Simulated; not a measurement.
An unnamed-code run. Input:

Unnamed-code input:
```yaml
crystal:
  lattice:
    - [0.0, 3.5893041245, 3.5893041245]
    - [3.5893041245, 0.0, 3.5893041245]
    - [3.5893041245, 3.5893041245, 0.0]
  atoms:
    - { symbol: Y, position: [0.0, 0.0, 0.0] }
    - { symbol: In, position: [0.25, 0.25, 0.25] }
    - { symbol: Cu, position: [0.6246271589, 0.6246271589, 0.1261185234] }
    - { symbol: Cu, position: [0.6246271589, 0.1261185234, 0.6246271589] }
    - { symbol: Cu, position: [0.1261185234, 0.6246271589, 0.6246271589] }
    - { symbol: Cu, position: [0.6246271589, 0.6246271589, 0.6246271589] }
kpoints:
  mp_grid: { grid: [10, 10, 10] }
  band_path:
    path:
      - [[0.0, 0.0, 0.0], [0.5, 0.0, 0.5], [0.625, 0.25, 0.625]]  # Γ-X-U
      - [[0.375, 0.375, 0.75], [0.0, 0.0, 0.0], [0.5, 0.5, 0.5], [0.5, 0.25, 0.75], [0.5, 0.0, 0.5]]  # K-Γ-L-W-X
    npoints: 18
hamiltonian:
  xc: r2scan
  pseudopotentials: { kind: paw }
scf:
  n_extra_bands: 12
  convergence: { dr2_threshold: 0.0000000001 }
  occupations: { method: gaussian, width: 0.1 }
checkpoint: { write: metal.run }
output:
  forces: true
  stress: true
  eigenvalues: true
  cutoff_correction: 700 eV
  dos:
    e_range: [-15.0, 12.0]
    de: 0.05
    nscf_kmesh: { grid: [15, 15, 15] }
    projected: { site_lists: { cell: [Cu, In, Y] } }
```

Output (shortened):

```
Pseudopotentials: kind: paw
Pseudopotential: Y, paw, valence charge 11
Pseudopotential: In, paw, valence charge 13
Pseudopotential: Cu, paw, valence charge 19
Functional definition: r2SCAN
Crystal: 6 atoms, lattice volume = 92.483 Å³
Basis set: ecut = 500 eV, 2397 PW (Γ), exchange–correlation on 160×160×160 points (64 copies of the dense FFT grid, shifted against one another)
Bands: 62, of which v1, the nominal top of the filled ones, is band 50 counted from 1 (49 counted from 0)
Symmetry: 24 space group operations
Space group: F-43m (ITA 216), of the structure as read, at distance tolerance 4.5e-5 Å
k-points: 47 of 1000 (time reversal used)
PAW frozen core: Y, regenerated for the run's functional
PAW frozen core: In, regenerated for the run's functional
PAW frozen core: Cu, regenerated for the run's functional
Initial wavefunctions: pseudopotential atomic-orbital guess
Eigensolver: davidson
Functional: x = r2scan, c = r2scan; τ floored in thin density (d = 2e-4 eV/Å³)
SCF iter   1: F=—  HF=-35998.435443 eV  |F-HF|=—  |Δ(HF+E_count)|=         —  Δρ=3.73e-2  dr2=9.35e-1  dr2_τ=1.37e-2  ethr=1.77e-3  ⟨swp⟩=5.8  Hψ=9939  notcnv=0  defer=25
all-band conjugate gradients solve this SCF's bands
preconditioner: auto → Kerker (q_TF=auto, 2.764 Å⁻¹)
SCF iter   2: F=—  HF=-35998.432339 eV  |F-HF|=—  |Δ(HF+E_count)|=   3.10e-3  Δρ=1.91e-2  dr2=1.56e-1  dr2_τ=7.65e-3  ethr=9.35e-4  ⟨swp⟩=2.0  Hψ=4726  notcnv=0  defer=307
SCF iter   3: F=—  HF=-35998.359619 eV  |F-HF|=—  |Δ(HF+E_count)|=   7.27e-2  Δρ=8.99e-3  dr2=9.76e-2  dr2_τ=2.73e-4  ethr=1.56e-4  ⟨swp⟩=2.0  Hψ=5120  notcnv=0  defer=307
SCF iter   4: F=—  HF=-35998.339943 eV  |F-HF|=—  |Δ(HF+E_count)|=   1.97e-2  Δρ=1.82e-3  dr2=5.71e-3  dr2_τ=2.13e-4  ethr=9.76e-5  ⟨swp⟩=1.0  Hψ=3384  notcnv=0  defer=307
SCF iter   5: F=—  HF=-35998.341414 eV  |F-HF|=—  |Δ(HF+E_count)|=   1.47e-3  Δρ=1.00e-3  dr2=2.72e-3  dr2_τ=1.15e-5  ethr=5.71e-6  ⟨swp⟩=2.0  Hψ=3683  notcnv=0  defer=307
SCF iter   6: F=—  HF=-35998.341032 eV  |F-HF|=—  |Δ(HF+E_count)|=   3.82e-4  Δρ=7.61e-4  dr2=7.23e-4  dr2_τ=2.35e-6  ethr=2.72e-6  ⟨swp⟩=2.1  Hψ=3055  notcnv=0  defer=307
SCF iter   7: F=—  HF=-35998.340964 eV  |F-HF|=—  |Δ(HF+E_count)|=   6.79e-5  Δρ=5.51e-5  dr2=3.75e-6  dr2_τ=3.14e-7  ethr=7.23e-7  ⟨swp⟩=2.0  Hψ=3837  notcnv=0  defer=307
SCF iter   8: F=—  HF=-35998.340976 eV  |F-HF|=—  |Δ(HF+E_count)|=   1.19e-5  Δρ=1.31e-5  dr2=1.98e-7  dr2_τ=1.86e-8  ethr=3.75e-9  ⟨swp⟩=2.0  Hψ=4197  notcnv=0  defer=307
SCF iter  11: F=-35998.340976 eV  HF=-35998.340976 eV  |F-HF|=5.82e-11  |Δ(HF+E_count)|=  3.49e-10  Δρ=3.12e-7  dr2=7.24e-11  dr2_τ=1.73e-12  ethr=1.00e-12  ⟨swp⟩=9.6  Hψ=13521  notcnv=0
SCF 1 converged in 11 iterations: F = -35998.340976 eV  dr2 = 7.24e-11
NSCF: frozen V_eff on 110 k-points
NSCF: frozen V_eff on 120 k-points
SCF converged after 11 iterations
Free energy (F): -35998.340976 eV
Harris-Foulkes:  -35998.340976 eV  (|F-HF|=5.82e-11)
Internal energy: -35998.339718 eV  (E = F + TS)
E sigma→0 (E₀):  -35998.340347 eV
Entropy (-TS):   -0.001258 eV (-0.210 meV/atom)
Estimated correction to a cutoff of 700 eV: -0.006307 eV
Fermi energy:    15.162498 eV
--- Per-component energies (eV) ---
  E_band       = -1709.373594
  E_kinetic    = 1750.840101
  E_local      = -20674.111321  (includes V_loc(G=0)·N_el)
  E_nonlocal   = 1993.781625
  E_hartree    = 9159.446450
  E_xc         = -706.462041
  E_vxc        = -831.802423  (∫ρ·V_xc dr)
  E_paw        = -13736.333493  (= ΣΔE_a)
  E_vpaw       = -2323.159178  (= ΣTr[D̂ρ^β])
  E_aug_tail   = 0.000564  (compensation charges beyond the density's cutoff)
  E_vtau       = 56.182845  (kinetic-family band-sum trace: ∫τ·v_τ [+ j·A + Jᵃ·Aᵃ] dr)
  E_ewald      = -13785.108764
  E_core_change = -0.392840  (= ΣΔE_core)
  E_smearing   = -0.001258  (= −TS)
  E_closure    = 0.000000  (closes the sum)
  Σ components = -35998.340976   (vs F -35998.340976, Δ=0.00e0)
  [band-id]    e_kinetic+e_local+e_nonlocal+2·e_hartree+e_vxc+e_vpaw+e_augmentation_tail+e_vtau = -1709.374887   (vs E_band -1709.373594, Δ=-1.29e-3)
--- Forces (eV/Å), atoms counted from 1 ---
  atom   1  Y      0.00000000     0.00000000     0.00000000
  atom   2  In     0.00000000     0.00000000     0.00000000
  atom   3  Cu     0.00730168     0.00730168    -0.00730168
  atom   4  Cu     0.00730168    -0.00730168     0.00730168
  atom   5  Cu    -0.00730168     0.00730168     0.00730168
  atom   6  Cu    -0.00730168    -0.00730168    -0.00730168
  max |Σ_I F_I| component: 9.89e-17 eV/Å
--- Stress (GPa, compression-positive) ---
       -0.005290       0.000000       0.000000
        0.000000      -0.005290       0.000000
        0.000000       0.000000      -0.005290
  P = ⅓ Tr σ = -0.0053 GPa (-0.053 kbar)
  The stress holds the Pulay correction. Without it, at fixed plane waves, as pw.x and ABINIT print it: P = -0.0728 GPa
  The stress includes an estimate of the error left by incomplete SCF convergence (largest component 0.0002 GPa).
--- Band table (eV; the first three rows and the last of 47) ---
  k-point 0: bands = ["-101.5696", "-101.5593", "-101.5593", "-101.5593", "-57.4182", "-57.4182", "-57.4182", "-57.4151", "-57.4151", "-57.4023", "-57.3810", "-57.3810", "-57.3810", "-57.3079", "-57.3079", "-57.3079", "-28.9881", "-8.4104", "-8.4104", "-8.4104", "0.1135", "0.1135", "0.1135", "0.1217", "0.1217", "5.5425", "9.9181", "10.6403", "10.6403", "10.6403", "10.9145", "10.9145", "10.9145", "11.2793", "11.2793", "12.4433", "12.4433", "12.4433", "12.5102", "12.5102", "12.5436", "12.5436", "12.5436", "13.2877", "13.2877", "13.2877", "13.7068", "13.7068", "13.7068", "14.3555", "15.4198", "15.4198", "16.5813", "17.9661", "17.9661", "17.9661", "21.0545", "21.0545", "21.0545", "22.6629", "22.6629", "22.6629"]
  k-point 1: bands = ["-101.5694", "-101.5595", "-101.5593", "-101.5593", "-57.4178", "-57.4177", "-57.4177", "-57.4147", "-57.4147", "-57.4007", "-57.3818", "-57.3818", "-57.3810", "-57.3099", "-57.3081", "-57.3081", "-28.9880", "-8.4128", "-8.4105", "-8.4105", "0.1117", "0.1121", "0.1121", "0.1230", "0.1230", "5.6479", "9.9071", "10.5820", "10.6508", "10.6508", "10.9122", "10.9558", "10.9558", "11.2948", "11.2948", "12.4010", "12.4010", "12.4407", "12.4667", "12.4774", "12.4774", "12.5589", "12.5589", "13.1223", "13.1223", "13.2877", "13.2898", "13.7944", "13.7944", "14.5406", "15.4949", "15.4949", "16.6167", "18.0499", "18.0499", "18.2428", "20.7422", "20.8761", "20.8761", "22.7408", "22.7408", "23.1025"]
  k-point 2: bands = ["-101.5688", "-101.5600", "-101.5593", "-101.5593", "-57.4172", "-57.4169", "-57.4169", "-57.4127", "-57.4127", "-57.3958", "-57.3839", "-57.3839", "-57.3810", "-57.3155", "-57.3087", "-57.3087", "-28.9877", "-8.4189", "-8.4109", "-8.4109", "0.1067", "0.1102", "0.1102", "0.1245", "0.1245", "5.9577", "9.7765", "10.5045", "10.6847", "10.6847", "10.9042", "11.0595", "11.0595", "11.3474", "11.3474", "12.2549", "12.2723", "12.2723", "12.4049", "12.4049", "12.4341", "12.5415", "12.5415", "12.6826", "12.8731", "12.8731", "13.2876", "13.9361", "13.9361", "14.4667", "15.6668", "15.6668", "17.1750", "18.1075", "18.1494", "18.1494", "20.6359", "20.6359", "21.2569", "22.8657", "22.8657", "23.4814"]
  k-point 46: bands = ["-101.5646", "-101.5642", "-101.5593", "-101.5593", "-57.4138", "-57.4137", "-57.4074", "-57.4073", "-57.3987", "-57.3974", "-57.3905", "-57.3903", "-57.3563", "-57.3532", "-57.3128", "-57.3128", "-28.9869", "-8.4274", "-8.4221", "-8.4166", "0.0935", "0.1025", "0.1045", "0.1220", "0.1263", "8.2680", "9.0921", "9.6250", "10.5055", "11.1526", "11.2779", "11.2815", "11.3320", "11.3507", "11.4183", "11.5923", "11.6717", "11.7807", "11.8863", "11.8936", "12.0778", "12.2501", "12.2607", "12.3956", "12.4147", "12.7414", "12.7699", "12.9058", "13.3452", "15.0284", "16.5905", "16.6285", "17.1869", "17.5447", "19.1358", "20.4175", "20.6867", "22.2075", "22.3902", "23.1253", "23.2540", "24.9296"]
  band table: 62 of 62 bands, residual norms ≤ 1.0e-3 eV
```

Cost: roughly 3 core-minutes on shared cores.

The first step of the workflow began from a Materials Project structure, measured or hypothetical; the Crystallography Open Database copy checked does not list it. With Y and In taken as one species the cell has the higher symmetry Fd-3m, so it may be an ordered model of a mixed-site phase. Its standing as an ambient phase is unchecked. The cell was relaxed with r²SCAN under the symmetry of its start; its stability against distortions is not shown here. The run is not spin-polarised. Scalar-relativistic: spin–orbit coupling is off unless named, which matters more the heavier the elements.

Potentials: the later of the program's two PAW sets.

The unnamed code is a plane-wave DFT program.
